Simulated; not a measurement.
## Two states of MnSe2

```
Mn Se
1.0
     5.98879    0.00000    0.00000
     0.00000    5.98879    0.00000
     0.00000    0.00000    4.06745
Mn Se
2 4
Direct
  0.00000 0.00000 0.00000
  0.50000 0.50000 0.50000
  0.30500 0.30500 0.00000
  0.19500 0.80500 0.50000
  0.69500 0.69500 0.00000
  0.80500 0.19500 0.50000
```

Method: r2SCAN, with U_eff = 4.6 eV on Mn d, V = 0.27 eV between Mn d and Se p within 3.1 Å (all-electron-ortho-atomic projectors); PAW, plane waves to 500 eV, 4×4×6 Γ-centred mesh, fermi-dirac occupations (width 0.1 eV), atoms fixed.

State A: Mn1 up, Mn2 down (collinear spin). State B: Mn1 up, Mn2 up, Se3 down, Se4 down, Se5 down, Se6 down (collinear spin).

Which state is lower, and how do they differ?

State B is lower by 97.3 meV an atom at zero smearing; in free energy at this smearing B lies -93.5 meV an atom from A.

```json
{"state": "A", "free energy (meV/atom)": "93.5", "largest moment in a small sphere (μB)": "4.30", "net moment (μB/cell)": "0.00", "gap on mesh (eV)": "metal", "pressure (GPa)": "-0.3", "largest force (eV/Å)": "0.10"}
{"state": "B", "free energy (meV/atom)": "0.0", "largest moment in a small sphere (μB)": "4.32", "net moment (μB/cell)": "6.14", "gap on mesh (eV)": "metal", "pressure (GPa)": "0.1", "largest force (eV/Å)": "0.09"}
```

Origin: a known structure type with other elements, at an estimated volume, so it need not be a known compound.

Of two timed runs behind this (inputs of 6 atoms), the shorter took 1.8 min of wall time and the longer 2.4 min, on one thread (processor not recorded). The program was a development build.
